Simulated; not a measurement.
PRu in space group Pnma (No. 62; P on 4c, Ru on 4c) under volume change, PBEsol in a plane-wave PAW code, shape and atoms relaxed at each volume.

```csv
V (Å³/atom),E − E(relaxed) (meV/atom),P (GPa)
11.966,___,___
12.360,38.0,16.40
12.754,8.9,7.48
13.149,0.0,0.01
13.543,___,___
13.938,29.5,-11.22
14.332,62.3,-15.21
```

Question: Fill in the missing entries.

Answer: 
- 13.543, E − E(relaxed) (meV/atom): 7.9
- 13.543, P (GPa): -6.19
- 11.966, E − E(relaxed) (meV/atom): 91.1
- 11.966, P (GPa): 27.05

Question: What does a third-order Birch–Murnaghan fit give for V₀, B₀ and B′?

Answer: V₀ = 13.15 Å³/atom, B₀ = 223 GPa, B′ = 5.3.

The first step of the workflow began from a Materials Project structure, measured or hypothetical; the Crystallography Open Database copy checked does not list it. Its standing as an ambient phase is unchecked. Symmetry was held in the PBEsol relaxation; whether a distortion lowers the energy is not shown. No spin polarisation was allowed.

Potentials: the later of the program's two PAW sets.
